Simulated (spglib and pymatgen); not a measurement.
```yaml
crystal:
  lattice:
    - [3.52437, 0.00000, 0.00000]
    - [-1.76219, 3.05219, 0.00000]
    - [0.00000, 0.00000, 11.49524]
  atoms:
    - { symbol: Pb, position: [0.00000, 0.00000, 0.00000] }
    - { symbol: Pb, position: [0.00000, 0.00000, 0.50000] }
    - { symbol: Pb, position: [0.33333, 0.66667, 0.25000] }
    - { symbol: Pb, position: [0.66667, 0.33333, 0.75000] }
```

### Question
Give the reciprocal lattice vectors (with 2π) and the volume of the Brillouin zone.

### Answer
rows in 1/Å:
```
1.7828  1.0293  0.0000
0.0000  2.0586  0.0000
0.0000  0.0000  0.5466
```

Zone volume 2.006 Å⁻³.

### Question
How many irreducible k-points remain of a Γ-centred 18×18×4 mesh, with time reversal?

### Answer
111 of 1296.

### Question
Which high-symmetry points and path would a band plot use?

### Answer
This is not unique; one that fits is the path of Hinuma et al. (seekpath, lattice type hP2): Γ–M, M–K, K–Γ, Γ–A, A–L, L–H, H–A, L–M, H–K.

```tsv
point	k1	k2	k3
Γ	0.0000	0.0000	0.0000
M	0.5000	0.0000	0.0000
K	0.3333	0.3333	0.0000
A	0.0000	0.0000	0.5000
L	0.5000	0.0000	0.5000
H	0.3333	0.3333	0.5000
```

Structure: Materials Project mp-1186444, relaxed with DFT. Analysis: spglib and pymatgen, 0.01 Å.
